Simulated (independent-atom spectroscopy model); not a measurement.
**Electron backscattering and penetration of Nb**

Material: Nb, density 8.57 g/cm³ (nominal value). Simulated by single-scattering Monte Carlo in a thick homogeneous target (6000 tracks per energy, so values carry statistical noise): Dirac partial-wave elastic cross sections of free atoms and continuous slowing down by the Joy-Luo formula, without straggling or secondary electrons. Tracks are followed down to 3 % of the beam energy or 100 eV, whichever is larger.

Input settings:

```yaml
task: "sem"
elements: ["Nb"]
counts: [1]
density: 8.57   # g/cm^3
beam_energy: [5, 20, 30]   # keV
tilt: 70   # deg
```

Beam tilt 70° from the normal.

```csv
beam (keV),backscatter coefficient,mean exit energy / beam energy,depth holding 99 % of tracks (nm),median deposition depth (nm),radius holding 90 % of exits (nm)
5,0.60,0.80,110,24,61
20,0.64,0.83,950,240,550
30,0.64,0.84,1900,490,1100
```

Run: 1.2 s of CPU time on 1 thread of Intel(R) Xeon(R) Processor @ 2.60GHz (shared host), peak memory 0.87 GiB.
